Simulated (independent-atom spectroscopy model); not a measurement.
# Microprobe k-ratios of TbCo₃B₂

Material: TbCo₃B₂, density 8.933 g/cm³ (from a cell in the Crystallography Open Database). Simulated microprobe data: single-scattering Monte Carlo (8000 tracks, Dirac elastic cross sections, Joy-Luo stopping), k-ratios against notional pure-element standards, absorption on the way out, no fluorescence or Coster-Kronig feeding. H to Be give no line. Absorption of lines under 1 keV comes from tables that are poor there, so their k-ratios are uncertain by tens of per cent; lines near an edge of the matrix are ill-defined too.

Beam 20 keV at normal incidence, take-off angle 40°.

```
 line  mass share (%)  k-ratio  k / mass fraction  escaping fraction  mean depth (nm)
Tb Lα            44.5    0.402               0.90               0.95              260
Co Kα            49.5    0.513               1.04               0.96              250
 B Kα             6.1   0.0196               0.32               0.04              350
```

Run: 1.1 s of CPU time on 1 thread of Intel(R) Xeon(R) Processor @ 2.60GHz (shared host), peak memory 0.87 GiB. The time includes the standards where they had not yet been cached.
